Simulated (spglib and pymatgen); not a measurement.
An unreduced description of a crystal follows.

```cif
data_Bi2F2O2
_chemical_formula_sum 'Bi2 F2 O2'
_space_group_name_H-M_alt 'P 1'
_space_group_IT_number 1
_cell_length_a 7.22290
_cell_length_b 3.73600
_cell_length_c 7.22290
_cell_angle_alpha 90.000
_cell_angle_beta 42.907
_cell_angle_gamma 121.148
loop_
_space_group_symop_operation_xyz
  'x, y, z'
loop_
_atom_site_label
_atom_site_type_symbol
_atom_site_fract_x
_atom_site_fract_y
_atom_site_fract_z
_atom_site_occupancy
Bi1 Bi 0.37758 0.20730 0.48010 1
Bi2 Bi 0.29670 0.62642 0.98010 1
F1 F 0.73733 0.06705 0.98010 1
F2 F 0.93695 0.76667 0.48010 1
O1 O 0.58714 0.91686 0.48010 1
O2 O 0.08714 0.91686 0.98010 1
```

**Question.** Find the space group, the conventional cell and the occupied Wyckoff positions.

**Answer.** Tetragonal, point group 4/mmm, Pearson symbol tP6; the primitive cell holds 6 atoms. Sites, in one of the equivalent choices of origin:

Space group P4/nmm, origin choice 1 (No. 129); a = 3.736 Å, b = 3.736 Å, c = 6.182 Å, α = 90.00°, β = 90.00°, γ = 90.00°

```csv
atom,site,symmetry,x,y,z
Bi,2c,4mm,0.5000,0.0000,0.2096
O,2a,-4m2,0.0000,0.0000,0.0000
F,2c,4mm,0.0000,0.5000,0.3498
```

Structure: Materials Project mp-23074, relaxed with DFT. Worked out with spglib and pymatgen to 0.01 Å.
